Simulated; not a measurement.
A starting guess for YN:

```
CELL_PARAMETERS angstrom
      0.00000     2.60035     2.60035
      2.60035     0.00000     2.60035
      2.60035     2.60035     0.00000
ATOMIC_POSITIONS crystal
  N  0.75000 0.75000 0.75000
  Y  0.00000 0.00000 0.00000
```

Problem. What pressure does the unnamed program at the PBEsol level (PAW) find here?

Solution. 1.8 GPa.

Problem. Cell and atoms are relaxed under the start's symmetry. What changes?

Solution. The volume grows by 1.4 % and the energy changes by -1 meV/atom; space group F-43m. Structure at the end of this first relaxation, on an 8×8×8 k-mesh:
```
CELL_PARAMETERS angstrom
      0.00000     2.61285     2.61285
      2.61285     0.00000     2.61285
      2.61285     2.61285     0.00000
ATOMIC_POSITIONS crystal
  N  0.75000 0.75000 0.75000
  Y  0.00000 0.00000 0.00000
```

The cell is a constructed one: a structure type filled with these elements; the Crystallography Open Database copy checked does not list it. COD files the formula under space group No. 225, so this cell is another polymorph or a model. Its standing as an ambient phase is unchecked. The cell was relaxed with PBEsol under the symmetry of its start; whether a distortion lowers the energy is not shown. No spin polarisation was allowed.

Potentials: the later of the program's two PAW sets.
